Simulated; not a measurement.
Relaxed LaN (rock salt):

```
LaN
1.0
    0.00000     2.65522     2.65522
    2.65522     0.00000     2.65522
    2.65522     2.65522     0.00000
La N
1 1
Direct
  0.50000   0.50000   0.50000
  0.00000   0.00000   0.00000
```

The atoms are displaced by Q × the pattern below (from a DFPT mode at Γ, largest move 1; Q in Å), at fixed cell. It is one choice among 3 degenerate patterns.

```
atom      x      y       z
----  -----  -----  ------
La1   0.000  0.000  -0.101
N2    0.000  0.000   1.000
```

These are PBE (plane waves to 420 eV, PAW, scalar-relativistic) values and carry that method's errors. k mesh 15×15×15 (Γ-centred), Fermi-Dirac smearing 0.05 eV. The energy includes the smearing's −TS. With partly filled bands, energies and forces of such displacements shift with the k mesh and the smearing. At this level the bands of LaN touch or barely overlap. LaN is run without spin polarisation. LaN was relaxed with its symmetry unable to fall. The relaxation of LaN began in P3_121 and ended in this group. ΔE is measured from the undisplaced structure.

Successive frames, forces in eV/Å:

```csv
frame,ΔE (meV/cell),F on La1,F on N2
Q = -0.046 Å,-2.3,"(0.000, 0.000, 0.083)","(0.000, 0.000, -0.083)"
Q = 0.000 Å,0.0,"(0.000, 0.000, 0.000)","(0.000, 0.000, 0.000)"
Q = 0.046 Å,-2.3,"(0.000, 0.000, -0.083)","(0.000, 0.000, 0.083)"
Q = 0.092 Å,-7.2,"(0.000, 0.000, -0.096)","(0.000, 0.000, 0.096)"
```

Task: What are the energy and the forces in the next frame, Q = 0.138 Å?

Result: ΔE (meV/cell) = -10.8.

```
atom     Fx     Fy      Fz
----  -----  -----  ------
La1   0.000  0.000  -0.040
N2    0.000  0.000   0.040
```

(A displaced cell: forces are minus the slopes of the energy, force constants its curvatures, and phonons follow from these.)
